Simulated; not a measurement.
TiP4Si2:
```xyz
7
Lattice="3.5376 0.0000 0.0000 -1.7688 3.0637 0.0000 0.0000 0.0000 45.0000" Properties=species:S:1:pos:R:3 pbc="T T F"
P      0.0000     2.0425    17.8535
Si     1.7688     1.0212    18.8486
P      1.7688     1.0212    21.0750
Ti     0.0000     0.0000    22.5000
P      0.0000     2.0425    23.9250
Si     0.0000     2.0425    26.1514
P      1.7688     1.0212    27.1465
```
The layer is periodic in x and y and isolated along z.

In-plane strain on the PBE-relaxed layer, atoms relaxed; PBE in a plane-wave PAW code. Strained cells keep their symmetry and size, so buckling under compression is not allowed; words on stability below refer to the unstrained layer.

```csv
strain x / y (%),ΔE (meV/atom),tension xx (N/m),tension yy (N/m),thickness (Å),work function (eV)
-2 / -2,8.5,-4.53,-4.53,9.41,4.99
-1 / 0,0.8,-1.70,-0.47,9.32,5.07
0 / 0,0.0,0.00,0.00,9.29,5.10
1 / 0,0.8,1.68,0.44,9.27,5.12
2 / 2,8.1,4.06,4.06,9.19,5.17
4 / 4,31.5,7.59,7.59,9.09,5.24
```

Space group P-3m1 (MA2Z4 (octahedral core, outer Z over the far inner Z)-type). The layer was typed in or built on a layer type; whether it exists free-standing was not checked. The PBE relaxation kept the symmetry of its start; its stability against distortions is not shown here. No spin polarisation was allowed.

Potentials: the later of the program's two PAW sets.
